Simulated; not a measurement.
## LDA, PBE, PBEsol and r²SCAN on LuPd

```xyz
2
Lattice="3.4150 0.0000 0.0000 0.0000 3.4150 0.0000 0.0000 0.0000 3.4150" Properties=species:S:1:pos:R:3 pbc="T T T"
Lu    0.0000    0.0000    0.0000
Pd    1.7075    1.7075    1.7075
```

Atom numbers follow the list: Lu1, Pd2.

The cell is COD entry 1538201, as deposited and not checked against the literature; nothing was relaxed.

Spin polarisation is left out, and whether a magnetic state lies lower isn't shown here.

Spin–orbit coupling is left out, though it moves levels of the heavy atoms by tenths of an eV or more.

One fixed cell is solved with several functionals by PAW (frozen-core files), scalar-relativistically. A positive pressure means that the functional wants a larger cell.

The PAW files were made with PBE; their cores are remade for each functional.

Settings: a Γ-centred 10×10×10 k mesh, Fermi–Dirac smearing of 0.05 eV, cutoff 420 eV, no spin polarisation.

Cutoffs: PBE 420 eV, LDA 420 eV, PBEsol 420 eV, r²SCAN 500 eV.

(1) Order the settings by the pressure that they give at this fixed cell, lowest first.
A. LDA
B. PBEsol
C. r²SCAN
D. PBE

## Answers

(1) A (-6.21 GPa), B (-2.20 GPa), C (0.35 GPa), D (3.08 GPa).

Time and hardware: 4 timed runs behind this (inputs of 2 atoms) needed 7.1 to 27 s of wall time each, on one thread (processor not recorded). The program was a development build.
